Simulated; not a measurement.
A distorted cell of PbS (rock salt):

```xyz
4
Lattice="0.0000 6.0092 6.0092 3.0046 3.0046 6.0092 3.0046 3.0046 0.0000" Properties=species:S:1:pos:R:3 pbc="T T T"
Pb     0.0000     0.0007     0.0000
Pb     3.0046     6.0085     9.0138
S      3.0046     8.9638     9.0138
S      3.0046     6.0592     6.0092
```

These are PBE (plane waves to 420 eV, PAW, scalar-relativistic) values and carry that method's errors. k mesh 10×10×10 (Γ-centred), Fermi-Dirac smearing 0.05 eV. Stress and pressure are positive under compression. PbS was relaxed with its symmetry unable to fall. Spin-orbit coupling is left out, though Pb is heavy. The relaxation of PbS began in P3_121 and ended in this group.

Problem. Predict the force on every atom, in eV/Å.

Solution. 
| atom | Fx | Fy | Fz |
|---|---|---|---|
| Pb1 | 0.000 | -0.003 | 0.000 |
| Pb2 | 0.000 | 0.003 | 0.000 |
| S3 | 0.000 | 0.043 | 0.000 |
| S4 | 0.000 | -0.043 | 0.000 |

(A displaced cell: forces are minus the slopes of the energy, force constants its curvatures, and phonons follow from these.)
